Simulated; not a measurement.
Input:

NbN (rock salt)

```
CELL_PARAMETERS angstrom
      0.00000     2.21059     2.21059
      2.21059     0.00000     2.21059
      2.21059     2.21059     0.00000
ATOMIC_POSITIONS crystal
  N  0.00000 0.00000 0.00000
  Nb 0.50000 0.50000 0.50000
```

In this cell atom 2 (Nb, nearest neighbour N at 2.211 Å; its periodic images, 3.1 Å or more away, move with it) is moved by s along Cartesian [110], unit vector (0.707, 0.707, 0.000); all other atoms and the cell stay fixed.

Calculation: PBE (plane waves to 420 eV, PAW, scalar-relativistic). k mesh 15×15×15 (Γ-centred), Fermi-Dirac smearing 0.05 eV. E stands for the smeared free energy. With partly filled bands, energies and forces of such displacements shift with the k mesh and the smearing. NbN is run without spin polarisation. NbN was relaxed with its symmetry unable to fall. The PAW data are the program's earlier set. This is a high-temperature form of NbN. ΔE is measured from the undisplaced structure.

The scan covers s from -0.440 to 0.440 Å in 11 points.

Problem. Is this a single well or a double well?

Solution. A single well with its minimum at or next to zero displacement.

Problem. Is the energy the same for equal positive and negative displacements?

Solution. Even: the same for both signs. With its periodic images moving along, the atom's site symmetry in this cell is m-3m.

Problem. What is the energy change at s = 0.440 Å?

Solution. 837 meV/cell.

Problem. What force acts on the atom along the line at s = -0.440 Å?

Solution. 4.23 eV/Å.

Problem. What is the force constant k = d²E/ds² of this move at s = 0?

Solution. 6.57 eV/Å².

(For displaced atoms, the force is minus the slope of the energy, and its curvature is a force constant, which sets phonon frequencies.)
